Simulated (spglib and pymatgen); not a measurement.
**KIO$_{3}$: a form to analyse**

Space group R3m, hexagonal axes (No. 160); a = b = 6.203 Å, c = 7.864 Å, α = β = 90.00°, γ = 120.00°

```tsv
atom	site	symmetry	x	y	z
K	3a	3m	0.0000	0.0000	0.0083
I	3a	3m	0.0000	0.0000	0.5069
O	9b	.m	0.0358	0.5179	0.0633
```

Problem. List the strongest reflections for Co Kα radiation (λ = 1.79026 Å).

Solution. Simulated powder pattern, Co Kα, λ = 1.79026 Å (kinematic, ideal powder, no thermal factors, no anomalous dispersion; the 30 strongest lines at most, above 1 %, up to 2θ = 90°):

```
2θ (°)  I/Imax (%)                    hkl
------  ----------  ---------------------
23.28           99             (1 0 -1 1)
32.77          100             (0 1 -1 2)
33.55           85             (1 1 -2 0)
39.93          4.3                 (0003)
41.24          4.0             (0 2 -2 1)
47.60           57             (2 0 -2 2)
53.11           18             (1 1 -2 3)
54.17           18             (2 1 -3 1)
58.00           19             (1 0 -1 4)
59.49           31             (1 2 -3 2)
59.98           16             (3 0 -3 0)
68.70           14             (0 2 -2 4)
70.51           17             (2 2 -4 0)
72.74          2.7             (0 1 -1 5)
74.51          7.4  (3 0 -3 3)+(0 3 -3 3)
75.39          7.1             (1 3 -4 1)
78.65           20             (2 1 -3 4)
79.95           16             (3 1 -4 2)
82.52          3.2             (2 0 -2 5)
84.23          3.6             (2 2 -4 3)
85.09          1.1             (4 0 -4 1)
86.15          1.9                 (0006)
89.55          8.6             (0 4 -4 2)
```

Structure: Materials Project mp-552729, relaxed with DFT. (spglib and pymatgen; tolerance 0.01 Å.)
